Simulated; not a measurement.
The relaxed structure here is a generated cell of Cu: the first start was made by placing the elements on the sites of a structure type, and the end was not matched to a known phase here, so it may be hypothetical. Known forms of Cu include space group No. 225.

One stationary structure of Cu. The numbers are results of r2SCAN (plane waves to 500 eV, PAW, scalar-relativistic), not measurements.

```
CELL_PARAMETERS angstrom
      0.00000     2.22261     4.22866
      1.23162     0.00000     4.22866
      1.23162     2.22261     0.00000
ATOMIC_POSITIONS crystal
  Cu 0.25000 0.25000 0.25000
  Cu 0.00000 0.00000 0.00000
```

Question: Determine the symmetry and give the standard cell with its independent sites.

Answer: Space group Fddd, origin choice 1 (No. 70); a = 2.4632 Å, b = 4.4452 Å, c = 8.4573 Å, α = 90.00°, β = 90.00°, γ = 90.00°

```
atom  site  symmetry       x       y       z
----  ----  --------  ------  ------  ------
Cu      8a       222  0.0000  0.0000  0.0000
```

This is the AFLOW prototype A_oF8_70_a.

Question: Give the shortest distances between elements (the closest pairs, up to four, under 3.6 Å).

Answer: Cu–Cu 2.46 Å.

```json
{
 "volume_per_atom": "11.58 Å³",
 "band_gap": "no gap (metallic)",
 "Density of states at the Fermi level": "about 0.35 states/eV/atom (0.05 eV Fermi–Dirac broadening, 22×22×22 k-mesh)"
}
```

No spin polarisation in the result.

The run could not lose the symmetry of its start, so the end can be a saddle point.

All atoms sit on sites fixed by symmetry, so only the cell could relax.
